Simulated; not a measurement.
One crystal and one scan (energy over volume and axial ratio) at two levels, PBEsol (plane waves to 420 eV, PAW, scalar-relativistic) and r2SCAN (plane waves to 500 eV, PAW, scalar-relativistic), each from its own relaxed cell and on its own mesh.

The crystal is NaNbO₃ (cubic perovskite); volume and axial ratio are varied about the relaxed values (subscript 0).

Energies are smeared free energies. NaNbO3 is run without spin polarisation. NaNbO3 was relaxed with its symmetry unable to fall. This is a high-temperature form of NaNbO3.

```
quantity                                                     run 1  run 2
-----------------------------------------------------------  -----  -----
Lattice constant a (Å)                                       3.944  3.948
Band gap of the relaxed cell, no spin-orbit coupling (eV)     1.64   2.09
Shear modulus C′ = (C11 − C12)/2 (fit, atoms clamped) (GPa)    180    183
```

**Question.** Which run is which level?

**Answer.** Run 1 is PBEsol, run 2 is r2SCAN. PBEsol gives the lower value for: band gap of the relaxed cell, no spin-orbit coupling. They agree on: lattice constant a (within 0.2 %); shear modulus C′ (within 1.5 %). Neither level is exact: the differences show how much the result hangs on the functional.

(Under strain, the slope of the energy per volume gives the stress and its curvature an elastic modulus.)
